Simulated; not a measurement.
ZrS₂:
```yaml
crystal:
  lattice:
    - [3.68550, 0.00000, 0.00000]
    - [-1.84275, 3.19174, 0.00000]
    - [0.00000, 0.00000, 6.76283]
  atoms:
    - { symbol: Zr, position: [0.00000, 0.00000, 0.00000] }
    - { symbol: S, position: [0.33333, 0.66667, 0.21413] }
    - { symbol: S, position: [0.66667, 0.33333, 0.78587] }
```

Relaxed with PBE. Special points in fractions of this cell's reciprocal vectors: Γ (0.000, 0.000, 0.000); M (0.500, 0.000, 0.000); K (0.333, 0.333, 0.000); A (0.000, 0.000, 0.500); L (0.500, 0.000, 0.500); H (0.333, 0.333, 0.500).

List the band energies nearest the valence-band maximum at these points for DFT-PBE with PAW potentials.

In eV from the valence-band maximum; about four levels below and three above (degenerate sets whole), none deeper than 8.9 eV; points with the same levels are listed once.

```json
[
 {"k": "Γ", "below": "-2.61 -2.61 -0.40 0.00 0.00", "above": "1.69 1.69 2.50"},
 {"k": "M", "below": "-2.36 -2.20 -1.29 -0.96", "above": "1.24 3.36 3.64"},
 {"k": "K", "below": "-3.09 -1.80 -1.80 -1.45", "above": "2.36 3.22 3.22"},
 {"k": "A", "below": "-2.61 -2.61 -1.15 -0.02 -0.02", "above": "1.68 1.68 2.77"},
 {"k": "L", "below": "-2.38 -2.16 -0.95 -0.91", "above": "1.14 3.35 3.63"},
 {"k": "H", "below": "-3.01 -1.73 -1.73 -1.59", "above": "2.39 3.09 3.09"}
]
```

Space group P-3m1 (CdI2 type). The cell was relaxed with PBE under the symmetry of its start. No spin polarisation was allowed. The volume lies over 15 % above that of the usual cell of this phase: another minimum, or an error of the functional. A crystal of weakly bound layers computed without a dispersion correction: the cell and the soft elastic constants depend strongly on that. Scalar-relativistic: spin–orbit coupling is off unless named, which matters more the heavier the elements.

Potentials: the later of the program's two PAW sets.
